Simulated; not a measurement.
## Is this AlGa₃N₂ stable against decomposition?

Theory: DFT PBE, scalar-relativistic, plane waves, PAW. All cells share a 420 eV cutoff and Γ-centred k meshes spaced about 0.3 Å⁻¹ or finer (0.25 for metals, 2π included). No spin polarisation.

Energies over the elements count from the elements' standard structures at the same level (N₂ as a molecule), with no fitted energy shifts.

These are static total energies at zero pressure.

The competitors are the elements and 7 reference phases of this chemical system (from databases or known types: Al2GaN3, Al3Ga, Al3GaN4, AlGa3N4, AlGaN2, AlN, GaN), relaxed at the same level; other known phases may be missing.

The candidate was reached from: a cell proposed by chemical analogy.

```yaml
crystal:
  lattice:
    - [3.22036, 0.00000, 0.00000]
    - [-1.61018, 2.78892, 0.00000]
    - [0.00000, 0.00000, 9.35713]
  atoms:
    - { symbol: Al, position: [0.33333, 0.66667, 0.25470] }
    - { symbol: Ga, position: [0.00000, 0.00000, 0.97737] }
    - { symbol: Ga, position: [0.66667, 0.33333, 0.52657] }
    - { symbol: Ga, position: [0.00000, 0.00000, 0.71020] }
    - { symbol: N, position: [0.33333, 0.66667, 0.05237] }
    - { symbol: N, position: [0.66667, 0.33333, 0.31579] }
```

Task: Is it stable, and against what?

Result: Not stable. Its formation energy is -0.463 eV/atom. The lowest competing mixture at this composition is this:

```
phase       space group             source  share of atoms  ΔE_f (eV/atom)
   Ga                 -            element          0.3333         -0.0013
  AlN  P6_3mc (No. 186)                COD          0.3333          -1.368
  GaN  P6_3mc (No. 186)  Materials Project          0.3333          -0.443
```

The lowest database cell of Ga (-0.0013) lies slightly below the reference, hence the non-zero entry.

The mixture lies at -0.604 eV/atom, and the candidate lies 141 meV/atom above it. The candidate matches no cell in the subsets of the Crystallography Open Database and the Materials Project at hand. It is metastable at best. Phonons aren't part of this comparison.
